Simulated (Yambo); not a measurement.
Absorption of LaAlH₆ (space group R-3m, No. 166) with and without the electron-hole interaction (Yambo, PBEsol bands; 8×8×8 mesh, 3 valence and 8 conduction bands, static screening with 38 bands and a 3 Ry block, scissor 1.66 eV, Tamm-Dancoff; field along x). Axes are Cartesian, with cell vectors (Å) (3.26, 1.88, 2.10), (-3.26, 1.88, 2.10), (0.00, -3.76, 2.10).

| E (eV) | Im ε, BSE | Im ε, independent quasiparticles |
|---|---|---|
| 3.27 | 0.31 | 0.15 |
| 3.32 | 0.33 | 0.16 |
| 3.37 | 0.35 | 0.17 |
| 3.42 | 0.38 | 0.18 |
| 3.47 | 0.41 | 0.19 |
| 3.52 | 0.44 | 0.20 |
| 3.57 | 0.48 | 0.21 |
| 3.62 | 0.52 | 0.22 |
| 3.67 | 0.57 | 0.23 |
| 3.72 | 0.63 | 0.24 |
| 3.77 | 0.70 | 0.26 |
| 3.82 | 0.78 | 0.28 |
| 3.87 | 0.87 | 0.29 |
| 3.92 | 0.98 | 0.31 |
| 3.97 | 1.13 | 0.34 |
| 4.02 | 1.30 | 0.36 |
| 4.07 | 1.53 | 0.39 |
| 4.12 | 1.83 | 0.43 |
| 4.17 | 2.23 | 0.47 |
| 4.22 | 2.77 | 0.52 |
| 4.27 | 3.50 | 0.58 |
| 4.32 | 4.40 | 0.65 |
| 4.37 | 5.46 | 0.73 |
| 4.42 | 6.67 | 0.85 |
| 4.47 | 8.14 | 0.99 |
| 4.52 | 9.90 | 1.18 |
| 4.57 | 11.5 | 1.40 |
| 4.62 | 12.5 | 1.63 |
| 4.67 | 12.8 | 1.86 |
| 4.72 | 12.7 | 2.12 |
| 4.77 | 12.6 | 2.46 |
| 4.83 | 12.3 | 2.90 |
| 4.88 | 12.1 | 3.42 |
| 4.93 | 11.6 | 4.02 |
| 4.98 | 11.0 | 4.69 |
| 5.03 | 10.5 | 5.35 |
| 5.08 | 10.2 | 5.93 |
| 5.13 | 10.0 | 6.40 |
| 5.18 | 9.72 | 6.77 |
| 5.23 | 8.98 | 7.20 |
| 5.28 | 7.97 | 7.91 |
| 5.33 | 7.22 | 8.95 |
| 5.38 | 6.70 | 10.1 |
| 5.43 | 6.26 | 11.1 |
| 5.48 | 6.00 | 11.6 |
| 5.53 | 5.92 | 11.6 |
| 5.58 | 5.68 | 11.2 |
| 5.63 | 5.22 | 10.7 |
| 5.68 | 4.84 | 10.4 |
| 5.73 | 4.74 | 10.3 |
| 5.78 | 4.71 | 9.96 |
| 5.83 | 4.48 | 9.47 |
| 5.88 | 4.12 | 8.95 |
| 5.93 | 3.87 | 8.58 |
| 5.98 | 3.68 | 8.35 |
| 6.03 | 3.44 | 8.10 |

The scissor comes from a G0W0 run whose convergence isn't established. Broadening 0.15 eV. The band window holds all transitions up to 5.9 eV; the range above that lacks some weight. Fine structure above the onset can come from the mesh.

The 4f states are in the valence at their DFT position.

Geometry of the Materials Project entry, not relaxed at this level; primitive cell a = b = c = 4.307 Å, α = β = γ = 98.30°.

The structure is a Materials Project entry; no match was found in the copy of COD used, and its stability was not checked.
